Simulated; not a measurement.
A relaxed cell of Ti (Im-3m (No. 229)), relaxed on a k-mesh at least as fine as the one used below. Method: PBE (plane waves to 420 eV, PAW, scalar-relativistic). Γ-centred k-mesh 14×7×14 on the run's cell (coarser than for final values), Fermi–Dirac smearing 0.05 eV.

```
Ti
1.0
   -1.62785     1.62785     1.62785
    3.25570    -3.25570     3.25570
    1.62785     1.62785    -1.62785
Ti
2
Direct
  0.00000   0.00000   0.00000
  0.00000   0.50000   0.00000
```

The atoms are displaced by (Å):

| atom | ux | uy | uz |
|---|---|---|---|
| Ti1 | -0.128 | -0.030 | 0.041 |
| Ti2 | 0.127 | 0.067 | -0.029 |

Q: What forces (eV/Å) and pressure result?

A: 
```csv
atom,Fx,Fy,Fz
Ti1,-0.03,0.20,0.41
Ti2,0.03,-0.20,-0.41
```

Pressure +0.6 GPa.

The undisplaced cell is probably no minimum: from this displacement the run went on to P6₃/mmc (No. 194), 0.11 eV/atom below it.

No spin polarisation in the result.
